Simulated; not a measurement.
C:
```cif
data_C6
_chemical_formula_sum 'C6'
_space_group_name_H-M_alt 'R-3m :H'
_space_group_IT_number 166
_space_group_name_Hall '-R 3 2"'
_cell_length_a 2.44953
_cell_length_b 2.44953
_cell_length_c 12.27341
_cell_angle_alpha 90.000
_cell_angle_beta 90.000
_cell_angle_gamma 120.000
loop_
_atom_site_label
_atom_site_type_symbol
_atom_site_symmetry_multiplicity
_atom_site_Wyckoff_symbol
_atom_site_fract_x
_atom_site_fract_y
_atom_site_fract_z
_atom_site_occupancy
C1 C 6 c 0.00000 0.00000 0.16667 1
```
(The calculation used a cell of 2 atoms; values per cell refer to that cell.)

Relaxed at zero pressure with HSE06 in a plane-wave PAW code.

Q: The volume is raised by 6 % and shape and atoms relax at that volume. What pressure results, and how do the axes share the change?

A: about zero (-0.06 GPa, which is no more than the stress left over in such relaxations); a 0.0 %, b 0.0 %, c 6.0 %; the energy rises by 0 meV/atom.

Q: Give the new structure.

A: 
Space group R-3m, hexagonal axes (No. 166); a = 2.450 Å, b = 2.450 Å, c = 13.008 Å, α = 90.00°, β = 90.00°, γ = 120.00°

| atom | site | symmetry | x | y | z |
|---|---|---|---|---|---|
| C | 6c | 3m | 0.0000 | 0.0000 | 0.1667 |

The phase is kept; no other phase was compared at this pressure.

A made-up cell: these elements were put on the sites of a structure type; the Crystallography Open Database files this formula in space group No. 166, but the cells were not matched. It is not the phase usual at ambient conditions (space group No. 194, 227). Symmetry was held in the HSE06 relaxation; its stability against distortions is not shown here. The volume moved by 155 % from the start of the relaxation, which ended in flat graphite layers with ABC stacking. HSE06 has no dispersion term, so it hardly binds these layers: their spacing comes out far too large, and pulling them apart costs almost nothing. Real graphite resists this stretch much more.

Potentials: the later of the program's two PAW sets.
